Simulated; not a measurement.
Input and command of a calculation (plane waves; scalar-relativistic PAW potentials unless the input names others):

```yaml
crystal:
  lattice:
    - [6.5471388736, 0.0, 6.5471388736]
    - [6.5471388736, 6.5471388736, 0.0]
    - [0.0, 6.5471388736, 6.5471388736]
  atoms:
    - { symbol: Rb, position: [0.0, 0.0, 0.0] }
    - { symbol: Na, position: [0.0, 0.5, 0.0] }
    - { symbol: Rb, position: [0.5, 0.0, 0.0] }
    - { symbol: Rb, position: [0.5, 0.5, 0.0] }
    - { symbol: Rb, position: [0.0, 0.0, 0.5] }
    - { symbol: Rb, position: [0.0, 0.5, 0.5] }
    - { symbol: Na, position: [0.5, 0.0, 0.5] }
    - { symbol: Rb, position: [0.5, 0.5, 0.5] }
basis:
  ecutwfc: 420
kpoints:
  mp_grid: { grid: [6, 6, 6] }
hamiltonian:
  xc: pbe
  dispersion: d3bj
scf:
  occupations: { method: gaussian, width: 0.1 }
  max_iter: 60
output:
  forces: true
  eigenvalues: true
  stress: true
relax:
  adjacent_minimum: "off"
  f_tol: 0.015
  max_steps: 60
  cell: { stress_tol: 0.15 }
total_charge: 0.5
```

```bash
dft run input.yaml --threads 1 --pin off --max-ram 2560MiB --backend cpu --events-out ev --progress --plain --runs-dir out
```

Abridged log:
```
The last accepted step is kept in <dir> (removed where the run ends without a failure and the disk answers)
Pseudopotentials: kind: paw
Pseudopotential: Rb, paw, valence charge 9, recommended cutoff 420 eV (normal)
Pseudopotential: Na, paw, valence charge 9, recommended cutoff 420 eV (normal)
Functional definition: PBE
Crystal: 8 atoms, lattice volume = 561.287 Å³
Basis set: ecut = 420 eV, 10969 PW (Γ), exchange–correlation on 128×128×128 points (8 copies of the dense FFT grid, shifted against one another)
Bands: 44, of which v1, the nominal top of the filled ones, is band 36 counted from 1 (35 counted from 0)
Symmetry: 96 space group operations
Space group: Pm-3m (ITA 221), of the structure as read, at distance tolerance 8.2e-5 Å
k-points: 16 of 216
Initial density: superposition of atomic densities (neutral atoms scaled as one to the charged cell's electrons: chi_scale 0, normalization atom), corrected by the library's trained network
Initial wavefunctions: pseudopotential atomic-orbital guess
Functional: x = pbe(κ = 0.804, μ = 0.21951497), c = pbe(β = 0.06672455)
SCF iter   1: F=—  HF=-22578.939135 eV  |F-HF|=—  |Δ(HF+E_count)|=         —  Δρ=7.00e-3  dr2=3.25e-1  ethr=1.77e-3  ⟨swp⟩=11.9  Hψ=3323  notcnv=0
SCF iter   2: F=—  HF=-22578.818667 eV  |F-HF|=—  |Δ(HF+E_count)|=   1.20e-1  Δρ=2.95e-3  dr2=1.06e-1  ethr=4.54e-4  ⟨swp⟩=2.1  Hψ=1141  notcnv=0  defer=2
SCF iter   3: F=—  HF=-22578.772354 eV  |F-HF|=—  |Δ(HF+E_count)|=   4.63e-2  Δρ=1.02e-3  dr2=1.57e-2  ethr=1.49e-4  ⟨swp⟩=2.6  Hψ=1113  notcnv=0  defer=2
SCF iter   4: F=—  HF=-22578.767750 eV  |F-HF|=—  |Δ(HF+E_count)|=   4.60e-3  Δρ=4.17e-4  dr2=1.62e-3  ethr=2.20e-5  ⟨swp⟩=2.0  Hψ=1109  notcnv=0  defer=2
SCF iter   5: F=—  HF=-22578.767681 eV  |F-HF|=—  |Δ(HF+E_count)|=   6.93e-5  Δρ=9.92e-5  dr2=1.42e-4  ethr=2.27e-6  ⟨swp⟩=2.0  Hψ=735  notcnv=0  defer=2
SCF iter   6: F=—  HF=-22578.767709 eV  |F-HF|=—  |Δ(HF+E_count)|=   2.80e-5  Δρ=2.85e-5  dr2=1.77e-5  ethr=1.99e-7  ⟨swp⟩=2.0  Hψ=736  notcnv=0  defer=2
SCF iter   7: F=—  HF=-22578.767908 eV  |F-HF|=—  |Δ(HF+E_count)|=   1.99e-4  Δρ=1.09e-5  dr2=1.48e-6  ethr=2.47e-8  ⟨swp⟩=2.8  Hψ=1221  notcnv=0  defer=15
SCF iter   8: F=—  HF=-22578.767909 eV  |F-HF|=—  |Δ(HF+E_count)|=   4.83e-7  Δρ=2.73e-6  dr2=1.34e-7  ethr=2.08e-9  ⟨swp⟩=2.0  Hψ=1138  notcnv=0  defer=15
   ...
SCF iter   6: F=-22578.636846 eV  HF=-22578.636846 eV  |F-HF|=7.63e-9  |Δ(HF+E_count)|=   2.68e-8  Δρ=1.36e-6  dr2=2.46e-8  ethr=1.08e-10  ⟨swp⟩=5.2  Hψ=3509  notcnv=0
SCF 3 converged in 6 iterations: F = -22578.636846 eV  dr2 = 2.46e-8
relax step   3: F+E_penalty+E_count = -22578.63684577 eV  Δ(F+E_penalty+E_count) = +1.132e-1 eV  max|allowed force component| = 2.768e-29 eV/Å  Δτ_max = 0.0000 Å  P = +0.012 GPa  Ω = 591.111 Å³  energy of the carried Pulay correction = -7.246e-5 eV  (6 SCF iters, dr2 threshold 7.73e-8 eV, accepted)
Initial wavefunctions: pseudopotential atomic-orbital guess (no wavefunctions were taken with the density)
SCF iter   1: F=—  HF=-22578.631337 eV  |F-HF|=—  |Δ(HF+E_count)|=         —  Δρ=1.64e-4  dr2=5.11e-6  ethr=1.18e-7  ⟨swp⟩=5.4  Hψ=5756  notcnv=0
SCF iter   2: F=—  HF=-22578.635665 eV  |F-HF|=—  |Δ(HF+E_count)|=   4.33e-3  Δρ=8.24e-5  dr2=8.53e-7  ethr=7.14e-9  ⟨swp⟩=3.0  Hψ=1231  notcnv=0
SCF iter   3: F=—  HF=-22578.636866 eV  |F-HF|=—  |Δ(HF+E_count)|=   1.20e-3  Δρ=1.24e-5  dr2=1.04e-7  ethr=1.19e-9  ⟨swp⟩=3.0  Hψ=1331  notcnv=0
SCF iter   4: F=—  HF=-22578.636892 eV  |F-HF|=—  |Δ(HF+E_count)|=   2.63e-5  Δρ=1.70e-6  dr2=3.82e-8  ethr=1.46e-10  ⟨swp⟩=2.0  Hψ=1156  notcnv=0
SCF iter   5: F=—  HF=-22578.636892 eV  |F-HF|=—  |Δ(HF+E_count)|=   2.25e-7  Δρ=6.94e-7  dr2=1.33e-8  ethr=5.34e-11  ⟨swp⟩=1.8  Hψ=720  notcnv=0
SCF iter   6: F=—  HF=-22578.636892 eV  |F-HF|=—  |Δ(HF+E_count)|=  8.40e-10  Δρ=2.53e-7  dr2=1.15e-9  ethr=1.86e-11  ⟨swp⟩=2.0  Hψ=757  notcnv=0
SCF iter   7: F=-22578.636892 eV  HF=-22578.636892 eV  |F-HF|=1.09e-11  |Δ(HF+E_count)|=  7.28e-11  Δρ=5.80e-8  dr2=7.11e-11  ethr=1.01e-12  ⟨swp⟩=7.5  Hψ=2755  notcnv=0
SCF 4 converged in 7 iterations: F = -22578.636892 eV  dr2 = 7.11e-11
SCF converged after 7 iterations
Free energy (F): -22578.636892 eV
Harris-Foulkes:  -22578.636892 eV  (|F-HF|=1.09e-11)
Internal energy: -22578.603687 eV  (E = F + TS)
E sigma→0 (E₀):  -22578.620290 eV
Entropy (-TS):   -0.033206 eV (-4.151 meV/atom)
Fermi energy:    2.054394 eV
  E_disp       = -0.897607  (pairwise vdW)
--- Forces (eV/Å), atoms counted from 1 ---
  atom   1  Rb     0.00000000     0.00000000     0.00000000
  atom   2  Na     0.00000000     0.00000000     0.00000000
  atom   3  Rb     0.00000000     0.00000000     0.00000000
  atom   4  Rb     0.00000000     0.00000000     0.00000000
  atom   5  Rb     0.00000000     0.00000000     0.00000000
  atom   6  Rb     0.00000000     0.00000000     0.00000000
  atom   7  Na     0.00000000     0.00000000     0.00000000
  atom   8  Rb     0.00000000     0.00000000     0.00000000
--- Stress (GPa, compression-positive) ---
        0.011218       0.000000       0.000000
        0.000000       0.011218       0.000000
        0.000000       0.000000       0.011218
  P = ⅓ Tr σ = 0.0112 GPa (0.112 kbar)
--- Relaxed structure (3 steps of the walk, 3 accepted, 1 SCFs on fresh bases) ---
  F+E_penalty+E_count = -22578.63689245 eV   max|allowed force component| = 6.666e-29 eV/Å   (the final SCF, on the basis selected at the relaxed cell)
  cell:  # Å, volume = 591.1113 Å³
    - [6.66110724, 0.0, 6.66110724]
    - [6.66110724, 6.66110724, 0.0]
    - [0.0, 6.66110724, 6.66110724]
  atoms:
    - { symbol: Rb, position: [0.0, 0.0, 0.0] }
    - { symbol: Na, position: [0.0, 0.5, 0.0] }
    - { symbol: Rb, position: [0.5, 0.0, 0.0] }
    - { symbol: Rb, position: [0.5, 0.5, 0.0] }
    - { symbol: Rb, position: [0.0, 0.0, 0.5] }
    - { symbol: Rb, position: [0.0, 0.5, 0.5] }
    - { symbol: Na, position: [0.5, 0.0, 0.5] }
    - { symbol: Rb, position: [0.5, 0.5, 0.5] }
```

Question: What should be changed?

Answer: The fault is a net charge on a solid that should be neutral, 0.5 electrons a cell too few, offset by a uniform background, so that energy and pressure hang on that convention (total_charge: not typed → 0.5, the first being the value of the sound run). Setting it back cures it. The run converged all the same, with a total energy on another zero, a relaxed volume of 73.89 Å³/atom, pressure 0.01 GPa (with the neutralising background of the charged cell), largest force 0.000 eV/Å, no gap on the mesh, so convergence alone doesn't show that an input is right. A reference run from the same start on usual settings converged, and the end of its own relaxation has a relaxed volume of 70.16 Å³/atom, pressure 0.02 GPa, largest force 0.000 eV/Å, no gap on the mesh.

The run took 70 s on 1 thread of Intel(R) Xeon(R) 6975P-C (Granite Rapids) (shared host), peak memory 0.82 GiB.